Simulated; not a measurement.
C (R-3m) was relaxed and computed twice (plane waves, PAW), once with PBE+D3(BJ) and once with PBEsol.

```tsv
	run 1	run 2
cell	a = 2.4588 Å, b = 2.4588 Å, c = 23.4474 Å, α = 90.00°, β = 90.00°, γ = 120.00°	a = 2.4648 Å, b = 2.4648 Å, c = 20.8792 Å, α = 90.00°, β = 90.00°, γ = 120.00°
```

**Question.** Which run used which functional?

**Answer.** Run 1 is PBEsol, run 2 is PBE+D3(BJ).

Not the usual ambient phase: C, R-3m (C on 6c, C on 6c). Weakly bound layers, chains or molecules computed without a dispersion correction, so cells and soft constants are ill determined: C, R-3m (C on 6c, C on 6c) with PBEsol. All cells were relaxed under the symmetry of their starts (and spin orders); stability against distortions was not tested throughout.

Potentials: the later of the program's two PAW sets.

The program is a plane-wave DFT code.
